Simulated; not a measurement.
An input:

Input:
```yaml
crystal:
  lattice:
    - [2.8772189263, 0.0, 0.0]
    - [0.0, 2.8772189263, 0.0]
    - [0.0, 0.0, 3.6243491783]
  atoms:
    - { symbol: Cu, position: [0.5, 0.5, 0.5] }
    - { symbol: Au, position: [0.0, 0.0, 0.0] }
kpoints:
  mp_grid: { grid: [14, 14, 11] }
  band_path:
    path:
      - [[0.0, 0.0, 0.0], [0.0, 0.5, 0.0], [0.5, 0.5, 0.0], [0.0, 0.0, 0.0], [0.0, 0.0, 0.5], [0.0, 0.5, 0.5], [0.5, 0.5, 0.5], [0.0, 0.0, 0.5]]  # Γ-X-M-Γ-Z-R-A-Z
      - [[0.0, 0.5, 0.0], [0.0, 0.5, 0.5]]  # X-R
      - [[0.5, 0.5, 0.0], [0.5, 0.5, 0.5]]  # M-A
    npoints: 12
basis: { xc_grid: 2 }
hamiltonian:
  xc: pbe
  pseudopotentials: { kind: paw }
scf:
  n_extra_bands: 8
  convergence: { dr2_threshold: 0.0000000001 }
  occupations: { method: gaussian, width: 0.1 }
checkpoint: { write: metal.run }
output:
  forces: true
  stress: true
  eigenvalues: true
  cutoff_correction: 700 eV
  dos:
    e_range: [-15.0, 12.0]
    de: 0.05
    nscf_kmesh: { grid: [21, 21, 17] }
    projected: { site_lists: { cell: [Au, Cu] } }
```

Q: How many symmetry operations and irreducible k-points will the run report?

A: 16 operations, 216 of 2156 k-points.

Q: With a cutoff of 420 eV, how many plane waves at Γ?

A: 593.

It took around 40 core-seconds (rough) on shared server cores.

Space group P4/mmm (L1₀ or tetragonal B2). The cell was relaxed with PBE under the symmetry of its start. No spin polarisation was allowed. Spin–orbit coupling is left out wherever it is not named.

Potentials: the later of the program's two PAW sets.

The program is a plane-wave DFT code.
